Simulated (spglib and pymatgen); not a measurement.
## ZnS: one structure

A powder of ZnS is trigonal.

Simulated powder pattern, Cu Kα, λ = 1.54184 Å (kinematic, ideal powder, no thermal factors, no anomalous dispersion; the 18 strongest lines at most, above 1 %, up to 2θ = 90°):

| 2θ (°) | I/Imax (%) |
|---|---|
| 27.79 | 24 |
| 28.21 | 72 |
| 28.68 | 83 |
| 28.71 | 32 |
| 29.29 | 80 |
| 30.68 | 12 |
| 32.34 | 20 |
| 34.23 | 9.4 |
| 46.33 | 25 |
| 47.73 | 13 |
| 47.77 | 100 |
| 49.15 | 39 |
| 55.08 | 19 |
| 56.40 | 9.4 |
| 56.67 | 67 |
| 57.02 | 11 |
| 70.96 | 12 |
| 89.06 | 16 |

**Question.** What lattice and cell parameters give these lines?

**Answer.** Centring P, a = 3.8081 Å, b = 3.8081 Å, c = 56.0365 Å, α = 90.00°, β = 90.00°, γ = 120.00°. Lines: 27.79° (1 0 -1 4)+(0 1 -1 4), 28.21° (1 0 -1 5)+(0 1 -1 5), 28.68° (0 0 0 18), 28.71° (0 1 -1 6)+(1 0 -1 6), 29.29° (0 1 -1 7)+(1 0 -1 7), 30.68° (0 1 -1 9)+(1 0 -1 9), 32.34° (0 1 -1 11)+(1 0 -1 11), 34.23° (1 0 -1 13)+(0 1 -1 13), 46.33° (1 0 -1 23)+(0 1 -1 23), 47.73° (0 1 -1 24)+(1 0 -1 24), 47.77° (1 1 -2 0), 49.15° (0 1 -1 25)+(1 0 -1 25), 55.08° (1 0 -1 29)+(0 1 -1 29), 56.40° (0 2 -2 5)+(2 0 -2 5), 56.67° (1 1 -2 18), 57.02° (2 0 -2 7)+(0 2 -2 7), 70.96° (2 0 -2 25)+(0 2 -2 25), 89.06° (3 0 -3 0). The structure behind the pattern has space group P3m1 (No. 156); the lines alone need not fix it.

Coordinates from mp-556363 of the Materials Project (computed, not measured). (spglib and pymatgen; tolerance 0.01 Å.)
